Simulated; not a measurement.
### Question
Each is relaxed and computed with an electronic-structure code at the r²SCAN level (PAW). Which is the only metal?
A) HfSiO4, I4_1/amd (Hf on 4a, Si on 4b, O on 16h)
B) Cu2SiSe3, Cc (Pearson symbol mS24)
C) NbSi2, P6_422 (Nb on 3c, Si on 6i)
D) In2Si2O7, C2/m (Pearson symbol mS22)

### Answer
C, NbSi2, P6_422 (Nb on 3c, Si on 6i). NbSi2: metal; Cu2SiSe3: gap 0.68 eV (direct); HfSiO4: gap 6.00 eV (indirect); In2Si2O7: gap 3.63 eV (direct). Standing as an ambient phase not checked: NbSi2, P6_422 (Nb on 3c, Si on 6i); Cu2SiSe3, Cc (Pearson symbol mS24); In2Si2O7, C2/m (Pearson symbol mS22). Perhaps ordered models of mixed-site phases: Cu2SiSe3, Cc (Pearson symbol mS24). All cells were relaxed under the symmetry of their starts (and spin orders); stability against distortions was not tested throughout. Rows with no word on spin ran without spin polarisation. Scalar-relativistic: spin–orbit coupling is off unless named, which matters more the heavier the elements.

Potentials: the later of the program's two PAW sets.
